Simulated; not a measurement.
Crystals of one structure type (rock salt) and one family of elements, relaxed and computed with LDA in a plane-wave PAW code.

| crystal | V (Å³/atom) | B₀ by P(V) fit (GPa) |
|---|---|---|
| YAs | 23.11 | 87.9 |
| ScBi | 25.34 | 69.6 |
| LuSb | 26.05 | 72.9 |
| YSb | 27.82 | 69.9 |
| LaAs | 27.87 | 75.1 |
| LaSb | 32.78 | 60.8 |
| LaBi | 34.36 | ? |

### Question
Fit a straight line to ln B₀ against ln V and predict the withheld value.

### Answer
Least squares on the 6 shown rows: ln B₀ = -0.89 × ln V + (7.214), with a scatter of 5 %. For LaBi this gives 58.3. The run itself gave 56.4, within the scatter.

Standing as an ambient phase not checked: YAs, rock salt; ScBi, rock salt; LuSb, rock salt; YSb, rock salt; LaAs, rock salt; LaSb, rock salt; LaBi, rock salt. Perhaps ordered models of mixed-site phases: ScBi, rock salt. All cells were relaxed under the symmetry of their starts (and spin orders); stability against distortions was not tested throughout. Rows with no word on spin ran without spin polarisation. Scalar-relativistic: spin–orbit coupling is off unless named, which matters more the heavier the elements.

Potentials: the later of the program's two PAW sets.
